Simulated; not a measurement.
The energy that a pulse needs to warm a small volume, and the thermal time constant, scale with heat capacity per volume.

The yardstick is Si. A cube of 50 nm edge is warmed by 50 K from 300 K, with the heat capacity held at its 300 K value. All rows have a gap.

Levels of theory: C_V, highest phonon, zero-point energy, vibrational entropy: r²SCAN, harmonic phonons over the whole zone; volume per atom: r²SCAN, relaxed cell. The D4 dispersion term is added in values of the rows MoS2, WS2, PtS2, TiS2.

Model phases, started by placing the elements on a structure type or from a typed cell, with no claim that they are known: 4H-BN. Runs started from generated or typed cells of the structure named: MoS2; MgS; PtS2; Si; diamond; TiS2. Of the phases: diamond is metastable against graphite at zero pressure. Over 15 meV/atom above the lowest phase of their formula at hand: 4H-BN (68 meV/atom above a layered BN phase by r²SCAN without a dispersion term, so this gap between a dense and a layered phase is no reliable measure of stability). Spin–orbit coupling is left out unless named.

Model: share of the Dulong–Petit value = C_V/24.94; C per volume = C_V/(0.6022 V); energy = C per volume × edge³ × ΔT, with 1 nm³ = 10⁻²¹ cm³.

```tsv
crystal	C_V at 300 K (J/(K·mol of atoms))	V (Å³/atom)	highest phonon (cm⁻¹)	zero-point energy (meV/atom)	vibrational entropy at 300 K (J/(K·mol of atoms))	share of 3R (%)	C per volume (J/(K·cm³))	energy (fJ)
MoS2 (P6₃/mmc)	20.8	18.16	474	55	20.8	83	1.902	12
WS2 (P6₃/mmc)	21.0	18.23	443	53	22.4	84	1.913	12
MgS (rock salt)	22.5	17.61	407	42	25.1	___	___	___
PtS2 (CdI2 type)	21.8	18.94	371	47	25.3	87	1.911	12
4H-BN	8.0	5.89	1301	159	3.3	___	___	___
Si (diamond type), reference	19.7	20.17	518	63	18.8	79	1.622	10
diamond	6.1	5.64	1345	183	2.3	24	1.796	11
TiS2 (CdI2 type)	22.2	19.49	402	42	28.0	___	___	___
```

What belongs in the gaps?


- 4H-BN: share of 3R: 100 × 8.0/24.94 = 32 %; heat capacity per volume: 8.0/(0.6022 × 5.89) = 2.255 J/(K·cm³); energy: 2.255 × 50³ × 50 × 10⁻⁶ = 14 fJ.
- TiS2: share of 3R: 100 × 22.2/24.94 = 89 %; heat capacity per volume: 22.2/(0.6022 × 19.49) = 1.891 J/(K·cm³); energy: 1.891 × 50³ × 50 × 10⁻⁶ = 12 fJ.
- MgS: share of 3R: 100 × 22.5/24.94 = 90 %; heat capacity per volume: 22.5/(0.6022 × 17.61) = 2.122 J/(K·cm³); energy: 2.122 × 50³ × 50 × 10⁻⁶ = 13 fJ.

Ranking by heat capacity per volume, lowest first: Si (1.622 ± 0.061), diamond (1.796 ± 0.067) ≈ TiS2 (1.891 ± 0.071) ≈ MoS2 (1.902 ± 0.071) ≈ PtS2 (1.911 ± 0.072) ≈ WS2 (1.913 ± 0.072), MgS (2.122 ± 0.079), 4H-BN (2.255 ± 0.084). The ± follows from allowances picked for this note (C_V 2 %, volume per atom 1 %, 3 % for the model), carried to first order and added in quadrature; ≈ joins neighbours closer than their two ± added in quadrature. At the edge of that rule, so that a last digit could turn the call: TiS2 and diamond. None of the 7 others lies below the reference on this figure, so each needs more energy than Si for the same warming.

Constant-volume harmonic values; C_P is higher, by little in stiff crystals and by several percent in soft ones. Where several phases of a formula are at hand, those over 0.1 eV/atom above the lowest were not drawn (by r²SCAN where it compared them, else by the largest value; a layered or molecular lowest phase counts only with a dispersion term); other phases could lie lower still. Rows are perfect crystals in the structures named, stable or not; films, defects and interfaces will differ. Rows were sampled with a lean to familiar crystals, related or not, whatever their agreement with measurement; tables with many equal figures were not kept. Limits of the draw: crystals with a gap; no unfamiliar magnets, and cubic perovskites only if shown or known to be stable. As a rule kept out of such tables: 4f compounds, open-shell compounds run without a Hubbard term, cells found unstable in the tests at hand, cells close to a higher symmetry, and runs set to a pressure or over 12 % in volume from the crystal's fullest run.
